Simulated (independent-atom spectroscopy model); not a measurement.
BaNaDyWO₆: electron mean free paths

Material: BaNaDyWO₆, density 6.748 g/cm³ (from a DFT-relaxed cell). Computed with TPP-2M (inelastic) and free-atom Dirac partial waves (elastic, transport); the effective attenuation length for overlayers is L = λ(1 − 0.738 ω) with albedo ω = λ/(λ + λ_tr). The TPP-2M gap parameter is set to 0, which shortens the paths if the solid is an insulator. Both formulas are extrapolated above 2 keV.

Input settings:

```yaml
task: "transport"
elements: ["Ba", "Na", "Dy", "W", "O"]
counts: [1, 1, 1, 1, 6]
density: 6.748   # g/cm^3
electron_energy: [338.0, 500.0, 700.0, 1000.0, 3000.0, 3040.0, 5000.0, 8000.0]   # eV
valence_electrons: 54
tpp_gap_parameter: 0.0   # eV
```

TPP-2M valence count per formula unit: 54; free-electron plasmon energy 22.4 eV.

```
energy (eV)  inelastic λ (nm)  elastic (nm)  transport (nm)  albedo  attenuation length (nm)
        338             0.857         0.565            2.36   0.266                    0.689
        500              1.11         0.705            3.13   0.262                    0.895
        700              1.41         0.853            4.22   0.250                     1.15
       1000              1.83          1.05            6.06   0.232                     1.52
       3000              4.33          2.05            23.1   0.158                     3.83
       3040              4.38          2.06            23.6   0.157                     3.87
       5000              6.59          2.83            46.8   0.123                     5.99
       8000              9.76          3.86            92.7   0.095                     9.07
```
